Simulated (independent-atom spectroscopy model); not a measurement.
## Y₂Al₉Co₃: X-ray fluorescence

Material: Y₂Al₉Co₃, density 4.473 g/cm³ (from a DFT-relaxed cell). Simulated primary fluorescence of a thick homogeneous sample (Sherman equation, xraylib cascade cross sections); no secondary enhancement or detector response. Only a fixed set of main lines is modelled (Kα, Kβ; from Sc Lℓ, Lη, Lα, Lβ1-4,6,15, Lγ1-3; from Gd Mα and Mβ, which are rough), and Siegbahn partners within 80 eV are merged at their weighted mean. Lines under 1 keV or 0.3 % are left out.

Conditions: 17.479 keV photons, incidence 45°, take-off 45° from the surface.

```
energy (keV)  assignment  relative intensity  depth (μm)
       6.925    Co Kα1,2                11.8          11
       7.649    Co Kβ1,3                 1.9          13
      14.933     Y Kα1,2               100.0          22
      16.734     Y Kβ1,3                18.1          25
      17.013       Y Kβ2                 2.5          25
```

The depth is the 1/e sampling depth of each line in this geometry.

No peak is listed for Al: its lines are not excited, lie outside the range or fall under the cut.
